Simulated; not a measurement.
Simulated powder pattern, Cu Kα1, λ = 1.54056 Å (kinematic, ideal powder, no thermal factors, no anomalous dispersion; the 30 strongest lines at most, above 1 %, up to 2θ = 90°):

| 2θ (°) | d (Å) | I/Imax (%) |
|---|---|---|
| 24.33 | 3.656 | 65 |
| 28.16 | 3.166 | 100 |
| 40.25 | 2.239 | 74 |
| 47.59 | 1.909 | 34 |
| 49.85 | 1.828 | 26 |
| 58.24 | 1.583 | 12 |
| 64.05 | 1.453 | 14 |
| 65.92 | 1.416 | 33 |
| 73.16 | 1.292 | 25 |
| 78.41 | 1.219 | 11 |
| 86.97 | 1.119 | 8.2 |

The pattern belongs to a structure relaxed with DFT-PBEsol with PAW potentials.

Pick the material that matches.
A) SrO, rock salt
B) BeS, rock salt
C) BaS, rock salt
D) BeS, zinc blende

C, BaS, rock salt

Give the lattice parameters.

a = 6.332 Å.

Space group Fm-3m (rock salt). The cell was relaxed with PBEsol under the symmetry of its start. Scalar-relativistic: spin–orbit coupling is off unless named, which matters more the heavier the elements.

Potentials: the later of the program's two PAW sets.
